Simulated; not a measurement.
YOF in space group R-3m (No. 166; Y on 6c, O on 6c, F on 6c) under volume change, PBEsol (plane waves, PAW), shape and atoms relaxed at each volume.

| V (Å³/atom) | E − E(relaxed) (meV/atom) | P (GPa) | gap on the k-mesh (eV) |
|---|---|---|---|
| 11.737 | ? | ? | ? |
| 12.124 | 23.4 | 10.28 | 5.05 |
| 12.511 | 5.5 | 4.70 | 5.01 |
| 12.898 | 0.0 | 0.00 | 4.96 |
| 13.285 | ? | ? | ? |
| 13.672 | 18.3 | -7.09 | 4.87 |
| 14.058 | 38.4 | -9.31 | 4.85 |

**Question.** Complete the blanks.

**Answer.** 
- 11.737, E − E(relaxed) (meV/atom): 56.0
- 11.737, P (GPa): 16.88
- 11.737, gap on the k-mesh (eV): 5.10
- 13.285, E − E(relaxed) (meV/atom): 4.9
- 13.285, P (GPa): -3.93
- 13.285, gap on the k-mesh (eV): 4.91

**Question.** What does a third-order Birch–Murnaghan fit give for V₀, B₀ and B′?

**Answer.** V₀ = 12.90 Å³/atom, B₀ = 139 GPa, B′ = 5.5.

**Question.** What is the gap's average slope against ln V over the whole volume range, and what pressure coefficient does it give with the fitted B₀?

**Answer.** dE_g/d ln V ≈ -1.4 eV, so dE_g/dP = −(dE_g/d ln V)/B₀ ≈ 10 meV/GPa (for the gap sampled on this mesh).

The first step of the workflow began from a Materials Project structure, measured or hypothetical; the Crystallography Open Database files this formula in space group No. 166, but the cells were not matched. Whether it is the stable phase at ambient conditions was not checked. Symmetry was held in the PBEsol relaxation; whether a distortion lowers the energy is not shown. The run is not spin-polarised. Spin–orbit coupling is left out wherever it is not named.

Potentials: the earlier of the program's two PAW sets. The files were generated under PBE; for other functionals the program regenerates the frozen cores, and for LDA and PBEsol the local potential too.
